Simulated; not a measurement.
Sc2NS2:
```
CELL_PARAMETERS angstrom
      3.33204     0.00000     0.00000
     -1.66602     2.88563     0.00000
      0.00000     0.00000    38.00000
ATOMIC_POSITIONS crystal
  S  0.33333 0.66667 0.42266
  Sc 0.66667 0.33333 0.46641
  N  0.00000 0.00000 0.50000
  Sc 0.33333 0.66667 0.53359
  S  0.66667 0.33333 0.57734
```
Free-standing layer in the xy plane with vacuum along z and no interaction between images.

In-plane strain on the PBE-relaxed layer, atoms relaxed; PBE in a plane-wave PAW code. Strained cells keep their symmetry and size, so buckling under compression is not allowed; words on stability below refer to the unstrained layer.

```csv
strain x / y (%),ΔE (meV/atom),tension xx (N/m),tension yy (N/m),thickness (Å),work function (eV)
-4 / -4,37.1,-8.52,-8.52,6.03,6.48
-2 / -2,(withheld),(withheld),(withheld),(withheld),(withheld)
-1 / 0,0.6,-1.07,-0.70,5.90,6.82
0 / 0,0.0,-0.01,-0.01,5.88,6.86
1 / 0,0.6,0.94,0.62,5.85,6.90
2 / 2,(withheld),(withheld),(withheld),(withheld),(withheld)
4 / 4,21.5,3.31,3.31,5.60,7.07
```

Q: Some entries are withheld; supply them.

A: 
- 2 / 2, ΔE (meV/atom): 6.8
- 2 / 2, tension xx (N/m): 2.49
- 2 / 2, tension yy (N/m): 2.49
- 2 / 2, thickness (Å): 5.77
- 2 / 2, work function (eV): 6.98
- -2 / -2, ΔE (meV/atom): 8.7
- -2 / -2, tension xx (N/m): -3.83
- -2 / -2, tension yy (N/m): -3.83
- -2 / -2, thickness (Å): 5.96
- -2 / -2, work function (eV): 6.68

Space group P-3m1 (M2XT2 MXene (fcc sites)-type). The layer was typed in or built on a layer type; whether it exists free-standing was not checked. Symmetry was held in the PBE relaxation; whether a distortion lowers the energy is not shown. The workflow began spin-polarised and lost its moments.

Potentials: the later of the program's two PAW sets.
